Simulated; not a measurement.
According to DFT-r²SCAN with PAW potentials, MgAl2Ge2 in the trigonal phase (P-3m1; Mg on 1a, Al on 2d, Ge on 2d) relaxes to a = 4.094 Å, c = 6.769 Å. Mg has 6 nearest neighbours from 2.88 Å (octahedral); Al has 4 nearest neighbours from 2.51 Å (tetrahedral). Its formation energy from the elements is -0.13 eV/atom, with no fitted shifts.

Electronic character: metallic (no gap).

The workflow started from a Materials Project entry (that database holds measured and hypothetical structures alike); the Crystallography Open Database copy checked does not list it. Whether it is the stable phase at ambient conditions was not checked. The cell was relaxed with r²SCAN under the symmetry of its start; whether a distortion lowers the energy is not shown. The references are the lowest solids computed at this level, not always the standard phases. Scalar-relativistic: spin–orbit coupling is off unless named, which matters more the heavier the elements.

Potentials: the later of the program's two PAW sets.
